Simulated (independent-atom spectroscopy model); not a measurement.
# TbSi₂Ni₂: electron backscattering and penetration

Material: TbSi₂Ni₂, density 7.409 g/cm³ (from a cell in the Crystallography Open Database). Simulated by single-scattering Monte Carlo in a thick homogeneous target (6000 tracks per energy, so values carry statistical noise): Dirac partial-wave elastic cross sections of free atoms and continuous slowing down by the Joy-Luo formula, without straggling or secondary electrons. Tracks are followed down to 3 % of the beam energy or 100 eV, whichever is larger.

Beam tilt 0° from the normal.

| beam (keV) | backscatter coefficient | mean exit energy / beam energy | depth holding 99 % of tracks (nm) | median deposition depth (nm) | radius holding 90 % of exits (nm) |
| --- | --- | --- | --- | --- | --- |
| 15 | 0.35 | 0.73 | 790 | 240 | 410 |
| 20 | 0.36 | 0.72 | 1200 | 380 | 670 |
| 30 | 0.36 | 0.72 | 2400 | 720 | 1300 |

Run: 2.0 s of CPU time on 1 thread of Intel(R) Xeon(R) Processor @ 2.60GHz (shared host), peak memory 0.87 GiB.
